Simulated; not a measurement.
ScSi:
Space group Cmcm (No. 63); a = 3.9966 Å, b = 9.9105 Å, c = 3.6659 Å, α = 90.00°, β = 90.00°, γ = 90.00°

```json
[
 {"atom": "Sc", "site": "4c", "symmetry": "m2m", "x": "0.0000", "y": "0.1391", "z": "0.7500"},
 {"atom": "Si", "site": "4c", "symmetry": "m2m", "x": "0.0000", "y": "0.5814", "z": "0.2500"}
]
```
(The calculation used a cell of 4 atoms; values per cell refer to that cell.)

Relaxed at zero pressure with plane-wave PAW PBE.

Task: The volume is lowered by 6 % and shape and atoms relax at that volume. What pressure results, and how do the axes share the change?

Result: 7.1 GPa; a -2.3 %, b -1.9 %, c -1.9 %; the energy rises by 23 meV/atom.

Task: Give the new structure.

Result: 
Space group Cmcm (No. 63); a = 3.906 Å, b = 9.717 Å, c = 3.596 Å, α = 90.00°, β = 90.00°, γ = 90.00°

```tsv
atom	site	symmetry	x	y	z
Sc	4c	m2m	0.0000	0.1398	0.7500
Si	4c	m2m	0.0000	0.5817	0.2500
```

The phase is kept; no other phase was compared at this pressure.

The first step of the workflow began from a Materials Project structure, measured or hypothetical; the Crystallography Open Database copy checked does not list it. Whether it is the stable phase at ambient conditions was not checked. The cell was relaxed with PBE under the symmetry of its start; of distortions, only those at the zone centre were tested. The run is not spin-polarised.

Potentials: the later of the program's two PAW sets.
